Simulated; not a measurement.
**YIn: checking dH/dP = V**

Theory: DFT PBEsol, scalar-relativistic, plane waves, PAW. Settings: 420 eV cutoff, 12×12×12 k-mesh, Gaussian smearing of 0.10 eV, no spin polarisation.

The relaxed crystal:

```
Y In
1.0
     3.70624    0.00000    0.00000
     0.00000    3.70624    0.00000
     0.00000    0.00000    3.70624
Y In
1 1
Direct
  0.50000 0.50000 0.50000
  0.00000 0.00000 0.00000
```

Cell and atoms were relaxed at each target pressure within the start's symmetry (Pm-3m), at zero temperature; other phases can be more stable under pressure. H = E + PV with P the target; E is the free energy at the smearing used, whose derivative the pressure is, per atom and counted from zero pressure.

| P (GPa) | V (Å³/atom) | E − E0 (meV) | H − H0 (meV) |
| --- | --- | --- | --- |
| 0 | 25.455 | 0.0 | 0.0 |
| 2 | 24.709 | 4.5 | 312.9 |
| 5 | 23.769 | 24.7 | 766.5 |
| 10 | 22.540 | 81.3 | 1488.2 |
| 20 | 20.780 | 242.6 | 2836.5 |
| 40 | 18.548 | 649.0 | 5279.6 |

Thermodynamics gives dH/dP = V along a relaxed path. Integrate V over P by the trapezoid rule and compare with the computed enthalpies.

With 1 eV/Å³ = 160.22 GPa, each step adds the mean volume times ΔP / 160.22:
```tsv
P (GPa)	∫V dP (meV)	H − H0 (meV)	difference (meV)
2	313.1	312.9	0.2
5	767.0	766.5	0.5
10	1489.6	1488.2	1.4
20	2841.5	2836.5	5.0
40	5296.1	5279.6	16.5
```

V(P) curves upward, so the trapezoid rule runs high; integrating a smooth curve through the same points (P as a polynomial of degree 4 in ln V) puts that excess at about 16.6 meV at 40 GPa, against the 16.5 meV found.

At 40 GPa, how much of the enthalpy change is stored energy and how much is the PV term?

E rises by 649 meV/atom and PV is 40 × 18.548 / 160.22 = 4631 meV/atom, so PV makes 88 % of ΔH. So between rival structures at high pressure a small difference in volume can outweigh the difference in energy: 1 % of this volume is worth 46.3 meV/atom at this pressure.

What bulk modulus do the lowest pressures give?

From the pressures that the runs reached, -2.01 GPa (26.334 Å³) and 1.99 GPa (24.709 Å³), B = −ΔP/Δln V = 4.00 / 0.0637 = 63 GPa, a mean over that range.

Cost: 7 of the runs behind this (inputs of 2 atoms) took 13 to 24 s of wall time each (median 17 s), on one thread of Arm Neoverse V1. For example: PBEsol cell relaxation, 24 s. Launch command: `dft run input.yaml --threads 1 --pin off --max-ram 2560MiB --backend cpu --events-out ev --progress --plain --runs-dir out`. The hosts were shared with other jobs. The program was a development build.
